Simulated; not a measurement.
## ThTe in the zincblende structure

Computed with an electronic-structure code (plane waves, PAW, 420 eV cutoff): PBEsol, scalar-relativistic, no spin polarisation, Γ-centred 8×8×8 mesh, 0.05 eV Gaussian smearing. The datasets are the program's generated set soft_2.

```xyz
2
Lattice="0.0000 3.4922 3.4922 3.4922 0.0000 3.4922 3.4922 3.4922 0.0000" Properties=species:S:1:pos:R:3 pbc="T T T"
Th    0.0000    0.0000    0.0000
Te    1.7461    1.7461    1.7461
```

The start was a prototype's sites filled with these elements. The Crystallography Open Database lists the compound in space group Pm-3m, so this is a trial structure.

The cell above was scaled in volume, its shape and atoms being fixed by the lattice's symmetry. Energies are counted from the cell above.

Cell and atoms are those of this level's equilibrium.

| V (Å³/atom) | ΔE (meV/atom) | P (GPa) |
| --- | --- | --- |
| 40.88 | 11.3 | 2.3 |
| 41.74 | 2.7 | 1.1 |
| 42.59 | 0.0 | 0.0 |
| 43.44 | 2.7 | -1.0 |
| 44.29 | 10.2 | -1.8 |

Question: What do the points give for the equilibrium volume, the bulk modulus and its pressure derivative (third-order Birch–Murnaghan)?

Answer: V0 = 42.57 Å³/atom, B0 = 51 GPa, B0′ = 4.4.

B0·V0 = 50.6 GPa × 42.57 Å³ = 13.44 eV/atom sets the scale: near the minimum ΔE ≈ ½ B0 V0 x², with x = V/V0 − 1, and a pressure of 0.5 GPa squeezes the volume by about 1 %. At the ends of the curve: x = −4.0 % predicts 10.5 meV/atom and the run gives 11.3; x = +4.0 % predicts 11.0 meV/atom and the run gives 10.2. The lopsidedness is anharmonic: atoms resist being pushed together more than being pulled apart.

No spin–orbit coupling, a notable omission for heavy elements. The run is a metal.

Cost: 5 of the runs behind this (PBEsol single point; inputs of 2 atoms) took 3 to 14 s of wall time each (median 3.1 s), on 4 threads of Arm Neoverse N1. Launch command: `dft run input.yaml --threads 4 --pin off --max-ram 4096MiB --backend cpu --events-out ev --progress --plain --runs-dir out`. The hosts were shared, and the program was a development build.
